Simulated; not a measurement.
BeSnN2 in space group R-3m (No. 166; Sn on 3b, Be on 3a, N on 6c) at seven volumes, DFT-PBEsol with PAW potentials, shape and atoms relaxed at each. One row is withheld.

```
V (Å³/atom)  P (GPa)  gap on the k-mesh (eV)
-----------  -------  ----------------------
11.213             ?                       ?
11.583         10.75                    1.73
11.953          4.95                    1.52
12.322          0.00                    1.33
12.692         -4.21                    1.14
13.062         -7.79                    0.95
13.431        -10.82                    0.78
```

**Question.** Fit the shown pressures and predict the withheld one.

**Answer.** P = (3/2)B₀(x^(7/2) − x^(5/2))[1 + (3/4)(B′ − 4)(x − 1)] with x = (V₀/V)^(2/3). Least squares on the six rows gives V₀ = 12.322 Å³/atom, B₀ = 152 GPa, B′ = 4.39. At V = 11.213, x = 1.0649 and P = 17.64 GPa. The run itself gave 17.56 GPa.

**Question.** Do the same for the gap.

**Answer.** A parabola in y = ln(V/V₀) gives E_g = 1.33 + (-6.4)y + (1)y² eV; at y = -0.0943 that is 1.94 eV. The run gave 1.94 eV.

The start of the workflow was typed in or built on a structure type; neither database checked (COD, Materials Project) lists it. Whether it is the stable phase at ambient conditions was not checked. The cell was relaxed with PBEsol under the symmetry of its start; of distortions, only those at the zone centre were tested. Spin–orbit coupling is left out wherever it is not named.

Potentials: the earlier of the program's two PAW sets. The files were generated under PBE; for other functionals the program regenerates the frozen cores, and for LDA and PBEsol the local potential too.
